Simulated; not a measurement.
**PaCu, relaxed from a CuAu-type start to space group Cmmm (read at 0.02 Å)**

Computed with an electronic-structure code (plane waves, PAW, 420 eV cutoff): PBE+U (U_eff = 3 eV on Pa 5f), scalar-relativistic, collinear spin, 6×6×6 k-mesh, Gaussian smearing of 0.05 eV; PAW files: the program's generated set soft_2.

```xyz
2
Lattice="3.5722 0.0299 0.0000 0.0299 3.5722 0.0000 0.0000 0.0000 3.4915" Properties=species:S:1:pos:R:3 pbc="T T T"
Pa    0.0000    0.0000    0.0000
Cu    1.8010    1.8010    1.7458
```

The structure was built from a prototype; whether the compound forms in it isn't claimed.

Starting moments: Pa 1.1 μB on each such atom, all parallel.

The open shells were started in several ways at this geometry.

**Question.** Which starts reach the lowest state found, and how high do the others end?
- carried from the relaxation
- from atoms, symmetry kept, no search for lower states
- typed occupation matrices (real harmonics drawn at random), symmetry off

**Answer.** 
| start | above the lowest (meV/atom) | gap on the mesh (eV) | P (GPa) | largest spin moment (μB) | natural occupations | electrons by representation |
| --- | --- | --- | --- | --- | --- | --- |
| carried from the relaxation | 0.0 | metal | 0.4 | 1.15 | Pa1 up: 0.03 0.03 0.03 0.04 0.04 0.05 0.96; Pa1 down: 0.02 0.02 0.02 0.02 0.03 0.03 0.04 | 1.0 in T1u |
| from atoms, symmetry kept, no search for lower states | 274.8 | metal | -7.9 | 0.18 | Pa1 up: 0.06 0.07 0.07 0.10 0.10 0.10 0.14; Pa1 down: 0.05 0.05 0.06 0.06 0.08 0.08 0.08 | 0.3 in T1u, 0.3 in T2u |
| typed occupation matrices (real harmonics drawn at random), symmetry off | 40.0 | metal | -0.1 | 1.11 | Pa1 up: 0.03 0.03 0.03 0.05 0.05 0.05 0.94; Pa1 down: 0.01 0.02 0.02 0.02 0.04 0.04 0.04 | 1.0 in T1u |

1 of 3 starts end within 2 meV/atom of the lowest state.

Representations are the program's labels for the first open shell's part-filled spin channel, by the site's point group or the nearest higher one; shares under 0.25 are left out.

«typed occupation matrices (real harmonics drawn at random), symmetry off» didn't keep its typed occupations

«from atoms, symmetry kept, no search for lower states» was flagged as a possible saddle point

Of the lowest state: With a Hubbard U or exact exchange the result depends on the state in which the open shell ends, and a lower one can't be excluded. These numbers lack spin–orbit coupling. Site moments are of spin, integrated over atomic spheres. Outside insulating oxides and halides a U of this size tends to overlocalise the f electrons and swell the cell by several per cent or more; the magnetism that it makes in a metal isn't a prediction either. The k-mesh is coarse, so small energy differences aren't converged.

Timing: 4 of the runs behind this (inputs of 2 atoms) took 18 s to 2.5 min of wall time each, on 2 threads (processor not recorded). The program was a development build.
